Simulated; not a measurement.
The relaxed structure here is a generated cell of Sb: the first start was made by placing the elements on the sites of a structure type, and the end was not matched to a known phase here, so it may be hypothetical. Known forms of Sb include space group No. 166.

A relaxed structure of Sb. The numbers are results of PBEsol (plane waves to 420 eV, PAW, scalar-relativistic), not measurements.

```
CELL_PARAMETERS angstrom
      5.97666     0.00000     0.00000
      0.00000     5.97666     0.00000
      0.00000     0.00000     5.97666
ATOMIC_POSITIONS crystal
  Sb 0.25000 0.00000 0.50000
  Sb 0.75000 0.00000 0.50000
  Sb 0.00000 0.50000 0.25000
  Sb 0.00000 0.50000 0.75000
  Sb 0.50000 0.25000 0.00000
  Sb 0.50000 0.75000 0.00000
  Sb 0.00000 0.00000 0.00000
  Sb 0.50000 0.50000 0.50000
```

Task: Find the space group and the Wyckoff positions (tolerance 0.01 Å).

Result: Space group Pm-3n (No. 223); a = 5.977 Å, b = 5.977 Å, c = 5.977 Å, α = 90.00°, β = 90.00°, γ = 90.00°

```
atom  site  symmetry       x       y       z
----  ----  --------  ------  ------  ------
Sb      6c     -4m.2  0.0000  0.5000  0.2500
Sb      2a      m-3.  0.0000  0.0000  0.0000
```

Task: Give the shortest distances between elements (the closest pairs, up to four, under 3.6 Å).

Result: Sb–Sb 2.99 Å.

Volume per atom: 26.69 Å³
Density: 7.58 g/cm³
Band gap: no gap (metallic)
Density of states at the Fermi level: about 0.70 states/eV/atom (0.05 eV Fermi–Dirac broadening, 8×8×8 k-mesh)

No spin polarisation in the result.

The run could not lose the symmetry of its start, so the end can be a saddle point.

All atoms sit on sites fixed by symmetry, so only the cell could relax.
